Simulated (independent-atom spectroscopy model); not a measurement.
# X-ray reflectivity of ZrN / MoS₂ / Al₂O₃

Calculated: specular X-ray reflectivity by Parratt recursion with Névot-Croce roughness and Henke factors; no beam divergence or background; θ is the grazing angle of incidence, not 2θ. Photon energy 8047.8 eV; layers from the top.

```csv
layer,density (g/cm³),thickness (nm),roughness of its top (nm)
ZrN,6.98,24.1,0.75
MoS₂,4.46,15.3,0.42
Al₂O₃,3.95,substrate,0.98
```

(θ (°), log₁₀ R): (0.070, -0.01), (0.090, -0.01), (0.110, -0.01), (0.130, -0.02), (0.150, -0.02), (0.170, -0.02), (0.190, -0.03), (0.210, -0.03), (0.230, -0.04), (0.250, -0.04), (0.270, -0.05), (0.290, -0.06), (0.310, -0.07), (0.330, -0.10), (0.350, -0.16), (0.370, -0.32), (0.390, -0.74), (0.410, -1.22), (0.430, -1.02), (0.450, -1.01), (0.470, -1.21), (0.490, -1.58), (0.510, -1.93), (0.530, -1.90), (0.550, -1.76), (0.570, -1.71), (0.590, -1.76), (0.610, -1.92), (0.630, -2.21), (0.650, -2.60), (0.670, -2.65), (0.690, -2.40), (0.710, -2.26), (0.730, -2.26), (0.750, -2.37), (0.770, -2.57), (0.790, -2.86), (0.810, -3.16), (0.830, -3.19), (0.850, -2.99)

The reflectivity stays below one half from 0.37° on. Away from its ends the grid shows 4 minima deeper than 0.02 in log₁₀ R, and log₁₀ R is -3.0 at 0.85°.
